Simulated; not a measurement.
ZnS:
```cif
data_SZn
_chemical_formula_sum 'S1 Zn1'
_space_group_name_H-M_alt 'P 1'
_space_group_IT_number 1
_cell_length_a 3.81062
_cell_length_b 3.81062
_cell_length_c 3.81062
_cell_angle_alpha 60.000
_cell_angle_beta 60.000
_cell_angle_gamma 60.000
loop_
_space_group_symop_operation_xyz
  'x, y, z'
loop_
_atom_site_label
_atom_site_type_symbol
_atom_site_fract_x
_atom_site_fract_y
_atom_site_fract_z
_atom_site_occupancy
S1 S 0.75000 0.75000 0.75000 1
Zn1 Zn 0.00000 0.00000 0.00000 1
```

This is the r²SCAN-relaxed structure.

**Question.** All from r²SCAN (plane waves, PAW), unless another level is named. Estimate the Bader charges.

**Answer.** S -0.96, Zn +0.96 e.

Space group F-43m (zinc blende). The r²SCAN relaxation kept the symmetry of its start.

Potentials: the later of the program's two PAW sets.
